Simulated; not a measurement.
Ta₂C:
```xyz
3
Lattice="3.0698 0.0000 0.0000 -1.5349 2.6585 0.0000 0.0000 0.0000 31.0000" Properties=species:S:1:pos:R:3 pbc="T T F"
Ta     1.5349     0.8862    14.2866
C      0.0000     0.0000    15.5000
Ta     0.0000     1.7723    16.7134
```
Free-standing layer in the xy plane with vacuum along z and no interaction between images.

Relaxed with r²SCAN+D4.

**Question.** All from plane-wave PAW r²SCAN+D4, unless another level is named. Give the electronic character.

**Answer.** metallic.

**Question.** What about the work function?

**Answer.** 4.87 eV.

**Question.** What about the gap with spin–orbit coupling?

**Answer.** none.

Space group P-3m1 (1T M2X-type). The layer was typed in or built on a layer type; whether it exists free-standing was not checked. The r²SCAN+D4 relaxation kept the symmetry of its start; its stability against distortions is not shown here. The workflow began spin-polarised and lost its moments. Spin–orbit coupling is left out wherever it is not named.

Potentials: the later of the program's two PAW sets.
